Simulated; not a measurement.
YRu₂Si₂ (space group I4/mmm)

Space group I4/mmm (No. 139); a = 4.178 Å, b = 4.178 Å, c = 9.594 Å, α = 90.00°, β = 90.00°, γ = 90.00°

```
atom  site  symmetry       x       y       z
----  ----  --------  ------  ------  ------
Y       2a     4/mmm  0.0000  0.0000  0.0000
Si      4e       4mm  0.0000  0.0000  0.3683
Ru      4d      -4m2  0.0000  0.5000  0.2500
```
(The calculation used a cell of 5 atoms; values per cell refer to that cell.)

Equation-of-state scan: isotropic scaling of the cell above, V₀ being its volume. The atoms relax within the cell's symmetry.

Level of theory: PBE (plane waves to 420 eV, PAW, scalar-relativistic). k mesh 16×16×16 (Γ-centred), Fermi-Dirac smearing 0.05 eV. E stands for the smeared free energy. With the shape held, the modulus is that of even scaling; a crystal free to change shape is softer. YRu2Si2 is run without spin polarisation. YRu2Si2 was relaxed with its symmetry unable to fall. ΔE is measured from the relaxed starting cell. The last digit holds for this mesh only.

```
V (Å³/atom)  ΔE (meV/atom)
-----------  -------------
15.742                32.0
15.943                20.0
16.144                11.0
16.345                 4.8
16.546                 1.2
16.747                 0.0
16.948                 1.1
17.149                 4.4
17.350                 9.6
17.551                16.6
17.752                25.4
```

Question: What is the fitted pressure derivative B₀′?

Answer: 4.8.

Question: What bulk modulus at fixed cell shape B₀ follows from a third-order Birch-Murnaghan fit?

Answer: 151 GPa.

(Under strain, the slope of the energy per volume gives the stress and its curvature an elastic modulus.)
